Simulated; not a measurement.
Hf2CF2:
```xyz
5
Lattice="3.2745 0.0000 0.0000 -1.6373 2.8358 0.0000 0.0000 0.0000 37.0000" Properties=species:S:1:pos:R:3 pbc="T T F"
F      0.0000     1.8905    15.9479
Hf     1.6373     0.9453    17.2996
C      0.0000     0.0000    18.5000
Hf     0.0000     1.8905    19.7004
F      1.6373     0.9453    21.0521
```
Free-standing layer in the xy plane with vacuum along z and no interaction between images.

Relaxed with PBE.

Question: All from plane-wave PAW PBE, unless another level is named. Give the highest zone-centre frequency.

Answer: 665 cm^-1.

Question: Next, the dynamical stability at Γ?

Answer: no clearly imaginary mode.

Space group P-3m1 (M2XT2 MXene (fcc sites)-type). The layer was typed in or built on a layer type; whether it exists free-standing was not checked. The PBE relaxation kept the symmetry of its start. No spin polarisation was allowed. As this level gives no gap, phonon frequencies hold no LO–TO term and depend on the k-mesh and smearing (Fermi–Dirac, 0.1 eV here). Spin–orbit coupling is left out wherever it is not named.

Potentials: the later of the program's two PAW sets.
